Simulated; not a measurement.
**Stress against strain in Y**

```
CELL_PARAMETERS angstrom
3.65150 0.00000 0.00000
-1.82575 3.16229 0.00000
0.00000 0.00000 5.74740
ATOMIC_POSITIONS crystal
Y 0.33333 0.66667 0.25000
Y 0.66667 0.33333 0.75000
```

Atom numbers follow the list: Y1, Y2.

The geometry is COD entry 1539818, unchecked; take it as a test cell.

These are results of DFT, LDA, all-electron LAPW, scalar-relativistic, not measurements.

Sampling and basis: a Γ-centred 12×12×7 k mesh, Fermi–Dirac smearing of 0.08 eV, basis error target 0.25 meV/atom, no spin polarisation.

The strain is applied along the Cartesian axes of the cell as listed (the other components stay zero). Fractional coordinates are held (clamped ions).

σ is the change of stress from the unstrained cell, whose pressure is -3.91 GPa (positive in compression); in σ tension is positive, so slopes are stress–strain coefficients at that pressure. In a metal the k mesh adds noise.

Only quantities that a quadratic follows smoothly over the whole series are listed; rougher ones are left out.

| εzz | σzz (GPa) | σxx (GPa) |
| --- | --- | --- |
| -0.0200 | -1.41 | -0.35 |
| -0.0100 | -0.69 | -0.17 |
| 0.0000 | 0.00 | 0.00 |
| 0.0200 | 1.26 | 0.32 |

(1) Fit the series and read off the stiffness at zero strain.

(2) One run, at εzz = 0.0100, is withheld. Predict its row.

Results:

(1) Least-squares fits y = p0 + p1 x + p2 x² to the rows give σzz (GPa): p1 = 66.8, p2 = -180; σxx (GPa): p1 = 16.7, p2 = -39. So C33 = 67 GPa and C13 = 17 GPa, for these axes.

(2) The fits give 0.65, 0.16; the run gave 0.65, 0.16.

Timing: 5 timed runs behind this (inputs of 2 atoms) needed 17 to 24 s of wall time each (median 17 s), on one thread of Arm Neoverse V2. Launch command: `dft run input.yaml --threads 1 --pin off --max-ram 3072MiB --backend cpu --events-out ev --progress --plain --runs-dir out`. The hosts were shared, so the times are rough. The program was a development build.
